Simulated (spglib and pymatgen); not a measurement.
**LaGa2: one structure**

Input:

```yaml
crystal:
  lattice:
    - [4.29345, 0.00000, 0.00000]
    - [-2.14673, 3.71824, 0.00000]
    - [0.00000, 0.00000, 4.49059]
  atoms:
    - { symbol: La, position: [0.00000, 0.00000, 0.00000] }
    - { symbol: Ga, position: [0.33333, 0.66667, 0.50000] }
    - { symbol: Ga, position: [0.66667, 0.33333, 0.50000] }
```

**Question.** Reduce this cell to its standard setting and name the space group.

**Answer.** Hexagonal, point group 6/mmm, Pearson symbol hP3; the primitive cell holds 3 atoms. Sites, in one of the equivalent choices of origin:

Space group P6/mmm (No. 191); a = 4.293 Å, b = 4.293 Å, c = 4.491 Å, α = 90.00°, β = 90.00°, γ = 120.00°

| atom | site | symmetry | x | y | z |
|---|---|---|---|---|---|
| La | 1a | 6/mmm | 0.0000 | 0.0000 | 0.0000 |
| Ga | 2d | -6m2 | 0.3333 | 0.6667 | 0.5000 |

The structure is the DFT-relaxed one (GGA, GGA+U or r2SCAN) of Materials Project entry mp-19839. Worked out with spglib and pymatgen to 0.01 Å.
